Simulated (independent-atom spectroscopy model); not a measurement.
**Neutron scattering length density of Zn₃P₂O₈**

Material: Zn₃P₂O₈, density 3.839 g/cm³ (from a DFT-relaxed cell). Calculated from tabulated bound coherent scattering lengths (real part) and cross sections, with absorption scaled as 1/v; nuclear scattering only.

Wavelength 1.798 Å.

```
Scattering length density                                : 4.42 × 10⁻⁶ Å⁻²
Critical q                                               : 0.0149 Å⁻¹
Absorption coefficient                                   : 0.0220 cm⁻¹
Incoherent coefficient                                   : 0.00144 cm⁻¹
N × coherent cross section (no crystal structure)        : 0.315 cm⁻¹
1/e length, absorption and incoherent                    : 426 mm
X-ray scattering length density at Cu Kα (rₑNΣf₁, Henke) : 30.4 × 10⁻⁶ Å⁻²
```
